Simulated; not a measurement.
C:
```yaml
crystal:
  lattice:
    - [6.84931, 0.00000, 0.00000]
    - [-3.42466, 5.93168, 0.00000]
    - [0.00000, 0.00000, 26.00000]
  atoms:
    - { symbol: C, position: [0.20679, 0.00000, 0.50000] }
    - { symbol: C, position: [0.20679, 0.20679, 0.50000] }
    - { symbol: C, position: [0.00000, 0.20679, 0.50000] }
    - { symbol: C, position: [0.79321, 0.00000, 0.50000] }
    - { symbol: C, position: [0.79321, 0.79321, 0.50000] }
    - { symbol: C, position: [0.00000, 0.79321, 0.50000] }
    - { symbol: C, position: [0.41150, 0.00000, 0.50000] }
    - { symbol: C, position: [0.41150, 0.41150, 0.50000] }
    - { symbol: C, position: [0.00000, 0.41150, 0.50000] }
    - { symbol: C, position: [0.58850, 0.00000, 0.50000] }
    - { symbol: C, position: [0.58850, 0.58850, 0.50000] }
    - { symbol: C, position: [0.00000, 0.58850, 0.50000] }
```
Free-standing layer in the xy plane with vacuum along z and no interaction between images.

In-plane strain on the r²SCAN+D4-relaxed layer, atoms relaxed; the unnamed program at the r²SCAN+D4 level (PAW). Band edges on the k-mesh, from the upper vacuum level. Strained cells keep their symmetry and size, so buckling under compression is not allowed; words on stability below refer to the unstrained layer.

```json
[
 {"strain x / y (%)": "-4 / -4", "ΔE (meV/atom)": "112.0", "tension xx (N/m)": "-14.54", "tension yy (N/m)": "-14.54", "VBM (eV)": "-5.04", "CBM (eV)": "-4.61"},
 {"strain x / y (%)": "-2 / -2", "ΔE (meV/atom)": "26.5", "tension xx (N/m)": "-6.58", "tension yy (N/m)": "-6.58", "VBM (eV)": "-5.20", "CBM (eV)": "-4.70"},
 {"strain x / y (%)": "-1 / 0", "ΔE (meV/atom)": "(withheld)", "tension xx (N/m)": "(withheld)", "tension yy (N/m)": "(withheld)", "VBM (eV)": "(withheld)", "CBM (eV)": "(withheld)"},
 {"strain x / y (%)": "0 / 0", "ΔE (meV/atom)": "0.0", "tension xx (N/m)": "0.00", "tension yy (N/m)": "0.00", "VBM (eV)": "-5.35", "CBM (eV)": "-4.78"},
 {"strain x / y (%)": "1 / 0", "ΔE (meV/atom)": "2.2", "tension xx (N/m)": "2.06", "tension yy (N/m)": "0.84", "VBM (eV)": "-5.36", "CBM (eV)": "-4.81"},
 {"strain x / y (%)": "2 / 2", "ΔE (meV/atom)": "(withheld)", "tension xx (N/m)": "(withheld)", "tension yy (N/m)": "(withheld)", "VBM (eV)": "(withheld)", "CBM (eV)": "(withheld)"},
 {"strain x / y (%)": "4 / 4", "ΔE (meV/atom)": "90.6", "tension xx (N/m)": "9.77", "tension yy (N/m)": "9.77", "VBM (eV)": "-5.64", "CBM (eV)": "-4.91"}
]
```

**Question.** Some entries are withheld; supply them.

**Answer.** 
- -1 / 0, ΔE (meV/atom): 2.3
- -1 / 0, tension xx (N/m): -2.15
- -1 / 0, tension yy (N/m): -0.90
- -1 / 0, VBM (eV): -5.30
- -1 / 0, CBM (eV): -4.77
- 2 / 2, ΔE (meV/atom): 23.9
- 2 / 2, tension xx (N/m): 5.39
- 2 / 2, tension yy (N/m): 5.39
- 2 / 2, VBM (eV): -5.50
- 2 / 2, CBM (eV): -4.85

Space group P6/mmm (γ-graphyne-type). The layer was typed in or built on a layer type; whether it exists free-standing was not checked. It is flat by the symmetry kept. Symmetry was held in the r²SCAN+D4 relaxation; its stability against distortions is not shown here.

Potentials: the later of the program's two PAW sets.

Edges and masses are those of Kohn–Sham bands, whose gap is no quasiparticle gap.
